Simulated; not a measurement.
GaP:
```cif
data_GaP
_chemical_formula_sum 'Ga1 P1'
_space_group_name_H-M_alt 'P 1'
_space_group_IT_number 1
_cell_length_a 3.59738
_cell_length_b 3.59738
_cell_length_c 3.59738
_cell_angle_alpha 60.000
_cell_angle_beta 60.000
_cell_angle_gamma 60.000
loop_
_space_group_symop_operation_xyz
  'x, y, z'
loop_
_atom_site_label
_atom_site_type_symbol
_atom_site_fract_x
_atom_site_fract_y
_atom_site_fract_z
_atom_site_occupancy
Ga1 Ga 0.00000 0.00000 0.00000 1
P1 P 0.50000 0.50000 0.50000 1
```

Relaxed with PBEsol.

Task: Decompose the optical modes at the zone centre into irreducible representations, and say which are infrared and Raman allowed.

Result: Point group m-3m: Γ_opt = T1u. Infrared: T1u. Raman: none.

Task: Assign frequencies (DFPT, PBEsol (plane waves, PAW)).

Result: T1u 161 cm⁻¹.

Space group Fm-3m (rock salt). The start of the workflow was typed in or built on a structure type; neither database checked (COD, Materials Project) lists it. It is not the phase usual at ambient conditions (space group No. 216). The PBEsol relaxation kept the symmetry of its start; of distortions, only those at the zone centre were tested. As this level gives no gap, phonon frequencies hold no LO–TO term and depend on the k-mesh and smearing (Fermi–Dirac, 0.1 eV here). Scalar-relativistic: spin–orbit coupling is off unless named, which matters more the heavier the elements.

Potentials: the earlier of the program's two PAW sets. The files were generated under PBE; for other functionals the program regenerates the frozen cores, and for LDA and PBEsol the local potential too.
